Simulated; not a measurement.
Energy landscape near a Rb3Pt structure

Level of theory: DFT PBE, scalar-relativistic, plane waves, PAW.

Cutoff 420 eV; k points 8×8×8 on the computed 4-atom cell (Γ-centred); Gaussian smearing, width 0.10 eV; no spin polarisation.

Reference cell:

```
Rb Pt
1.0
     5.49879    0.00000    0.00000
     0.00000    5.49879    0.00000
     0.00000    0.00000    5.49879
Rb Pt
3 1
Direct
  0.00000 0.00000 0.50000
  0.00000 0.50000 0.00000
  0.50000 0.00000 0.00000
  0.50000 0.50000 0.50000
```

Each variant moves atoms of this cell by the vectors given, if any (Å), and then applies a symmetric strain (tensor components, Cartesian axes). The reference cell isn't relaxed at this level. Energies are per atom at zero smearing, counted from the lowest variant. Pressure is positive in compression.

1. strain (xx yy zz yz xz xy, %) 3.48 3.48 3.48 0.00 0.00 0.00
2. strain (xx yy zz yz xz xy, %) 0.41 -1.00 0.41 -2.00 0.48 -2.00; moves: Rb1 (-0.016, 0.019, 0.018); Rb2 (0.070, 0.000, -0.070); Rb3 (-0.018, -0.019, 0.016); Pt4 (-0.037, 0.000, 0.037)
3. strain (xx yy zz yz xz xy, %) 2.56 2.56 2.56 0.00 0.00 0.00
4. strain (xx yy zz yz xz xy, %) -3.02 -3.02 -3.02 0.00 0.00 0.00

```json
{"result": "A", "ΔE (meV/atom)": "0.0", "P (GPa)": "-0.06", "largest force (eV/Å)": "0.07"}
{"result": "B", "ΔE (meV/atom)": "11.4", "P (GPa)": "-0.88", "largest force (eV/Å)": "0.00"}
{"result": "C", "ΔE (meV/atom)": "5.3", "P (GPa)": "-0.72", "largest force (eV/Å)": "0.00"}
{"result": "D", "ΔE (meV/atom)": "3.9", "P (GPa)": "0.91", "largest force (eV/Å)": "0.00"}
```

Question: Which variant gave which result?

Answer: A is 2, B is 1, C is 3, D is 4. The pressure falls as the cell grows: from the smallest volume to the largest the variants are 4, 2, 3, 1.

Spin–orbit coupling is left out, which can shift energies with elements as heavy as these.

Time and hardware: 4 timed runs behind this (PBE single point; inputs of 4 atoms) needed 14 s to 1.9 min of wall time each, on one thread (processor not recorded). Launch command: `dft run input.yaml --threads 1 --pin off --max-ram 1331MiB --backend cpu --events-out ev --progress --plain --runs-dir out`. The program was a development build.
